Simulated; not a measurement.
A starting guess for Sr:

```yaml
crystal:
  lattice:
    - [0.00000, 3.04000, 3.04000]
    - [3.04000, 0.00000, 3.04000]
    - [3.04000, 3.04000, 0.00000]
  atoms:
    - { symbol: Sr, position: [0.00000, 0.00000, 0.00000] }
```

Q: What pressure does plane-wave PAW PBE find here?

A: -0.3 GPa.

Q: Cell and atoms are relaxed under the start's symmetry. What changes?

A: The volume shrinks by 2.7 % and the energy changes by -1 meV/atom; space group Fm-3m. Structure at the end of this first relaxation, on a coarse k-mesh:
```yaml
crystal:
  lattice:
    - [0.00000, 3.01280, 3.01280]
    - [3.01280, 0.00000, 3.01280]
    - [3.01280, 3.01280, 0.00000]
  atoms:
    - { symbol: Sr, position: [0.00000, 0.00000, 0.00000] }
```

The PBE relaxation kept the symmetry of its start.

Potentials: the later of the program's two PAW sets.
